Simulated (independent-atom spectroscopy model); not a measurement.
# X-ray reflectivity of ZrN / Nb₂O₅ / SiC

Calculated: specular X-ray reflectivity by Parratt recursion with Névot-Croce roughness and Henke factors; no beam divergence or background; θ is the grazing angle of incidence, not 2θ. Photon energy 17479.3 eV; layers from the top.

| layer | density (g/cm³) | thickness (nm) | roughness of its top (nm) |
| --- | --- | --- | --- |
| ZrN | 6.3 | 6.28 | 0.13 |
| Nb₂O₅ | 3.94 | 6.03 | 0.29 |
| SiC | 3.21 | substrate | 0.55 |

```
θ (°)  log₁₀ R
 0.09    -0.01
 0.13    -0.23
 0.17    -0.73
 0.21    -1.20
 0.25    -1.64
 0.29    -2.11
 0.33    -2.70
 0.37    -3.06
 0.41    -2.92
 0.45    -2.89
 0.49    -2.98
 0.53    -3.14
 0.57    -3.35
 0.61    -3.66
 0.65    -4.02
 0.69    -4.10
 0.73    -3.95
 0.77    -3.89
 0.81    -3.93
 0.85    -4.04
 0.89    -4.22
 0.93    -4.46
 0.97    -4.71
 1.01    -4.75
 1.05    -4.64
 1.09    -4.57
 1.13    -4.58
 1.17    -4.67
 1.21    -4.83
 1.25    -5.02
 1.29    -5.20
 1.33    -5.23
 1.37    -5.16
 1.41    -5.11
 1.45    -5.12
 1.49    -5.19
 1.53    -5.31
 1.57    -5.47
 1.61    -5.60
 1.65    -5.63
```

The reflectivity stays below one half from 0.17° on. Away from its ends the grid shows 4 minima deeper than 0.02 in log₁₀ R, and log₁₀ R is -5.6 at 1.65°.
